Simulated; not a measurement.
## ScAl4 and its competing phases

Computed with DFT PBE, scalar-relativistic, plane waves, PAW. Settings: cutoff 420 eV, Γ-centred meshes spaced at most about 0.3 Å⁻¹, and about 0.25 Å⁻¹ or finer for metals (2π included), Gaussian smearing. No spin polarisation.

Formation energies are uncorrected and refer to the elements' standard structures at the same level.

Temperature and zero-point effects are left out.

The competitors are the elements and 5 reference phases of this chemical system (from databases or known types: Sc2Al, Sc3Al, ScAl, ScAl2, ScAl3), relaxed at the same level; other known phases may be missing.

The candidate was reached from: random cell.

```xyz
5
Lattice="5.2849 0.0000 0.0000 0.0000 5.2849 0.0000 0.0000 0.0000 5.2849" Properties=species:S:1:pos:R:3 pbc="T T T"
Sc    2.6424    2.6424    2.6424
Al    0.0000    0.0000    0.0000
Al    0.0000    2.6424    2.6424
Al    2.6424    0.0000    2.6424
Al    2.6424    2.6424    0.0000
```

Problem. Into what would it decompose?

Solution. Its formation energy is 1.048 eV/atom. The lowest competing mixture at this composition is this:

| phase | space group | source | share of atoms | ΔE_f (eV/atom) |
| --- | --- | --- | --- | --- |
| Al | - | element | 0.2000 | 0.000 |
| ScAl3 | Pm-3m (No. 221) | Materials Project | 0.8000 | -0.453 |

The mixture lies at -0.362 eV/atom, and the candidate lies 1.41 eV/atom above it. The candidate matches no cell in the subsets of the Crystallography Open Database and the Materials Project at hand. A phase this far over the hull is unlikely to be made.
